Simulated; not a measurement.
A starting guess for AlNi:

```yaml
crystal:
  lattice:
    - [0.00000, 2.35210, 2.35210]
    - [2.35210, 0.00000, 2.35210]
    - [2.35210, 2.35210, 0.00000]
  atoms:
    - { symbol: Ni, position: [0.00000, 0.00000, 0.00000], spin: 2.0 }
    - { symbol: Al, position: [0.50000, 0.50000, 0.50000] }
```

Question: What pressure does DFT-PBE with PAW potentials find here?

Answer: 13.0 GPa.

Question: Cell and atoms are relaxed under the start's symmetry. What changes?

Answer: The volume grows by 10.0 % and the energy changes by -49 meV/atom; space group Fm-3m. Structure at the end of this first relaxation, on a 12 × 12 × 12 k-mesh:
```yaml
crystal:
  lattice:
    - [0.00000, 2.42821, 2.42821]
    - [2.42821, 0.00000, 2.42821]
    - [2.42821, 2.42821, 0.00000]
  atoms:
    - { symbol: Ni, position: [0.00000, 0.00000, 0.00000] }
    - { symbol: Al, position: [0.50000, 0.50000, 0.50000] }
```

The start of the workflow was typed in or built on a structure type; neither database checked (COD, Materials Project) lists it. It is not the phase usual at ambient conditions (space group No. 221). The cell was relaxed with PBE under the symmetry of its start; whether a distortion lowers the energy is not shown. The workflow began spin-polarised and lost its moments.

Potentials: the earlier of the program's two PAW sets.
